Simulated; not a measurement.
A starting guess for ScAl$_{3}$N$_{4}$:

```
CELL_PARAMETERS angstrom
      3.31465     0.00000     0.00000
     -1.65732     2.87057     0.00000
      0.00000     0.00000     8.96360
ATOMIC_POSITIONS crystal
  Al 0.00000 0.00000 0.01445
  Al 0.33333 0.66667 0.25096
  N  0.00000 0.00000 0.25096
  N  0.33333 0.66667 0.48689
  Al 0.00000 0.00000 0.48689
  Sc 0.33333 0.66667 0.74980
  N  0.00000 0.00000 0.74980
  N  0.33333 0.66667 0.01445
```

Q: What pressure and largest force component does PBEsol (plane waves, PAW) find here?

A: 4.6 GPa and 0.14 eV/Å.

Q: Cell and atoms are relaxed under the start's symmetry. What changes?

A: The volume grows by 0.2 % and the energy changes by -49 meV/atom; space group P-6m2 (from P3m1). Structure at the end of this first relaxation, on a coarse k-mesh:
```
CELL_PARAMETERS angstrom
      3.43558     0.00000     0.00000
     -1.71779     2.97530     0.00000
      0.00000     0.00000     8.36410
ATOMIC_POSITIONS crystal
  Al 0.00000 0.00000 0.01002
  Al 0.33333 0.66667 0.25052
  N  0.00000 0.00000 0.25052
  N  0.33333 0.66667 0.48827
  Al 0.00000 0.00000 0.49103
  Sc 0.33333 0.66667 0.75052
  N  0.00000 0.00000 0.75052
  N  0.33333 0.66667 0.01277
```

The start of the workflow was typed in or built on a structure type; neither database checked (COD, Materials Project) lists it. Its standing as an ambient phase is unchecked. Symmetry was held in the PBEsol relaxation; its stability against distortions is not shown here. No spin polarisation was allowed.

Potentials: the earlier of the program's two PAW sets. The files were generated under PBE; for other functionals the program regenerates the frozen cores, and for LDA and PBEsol the local potential too.
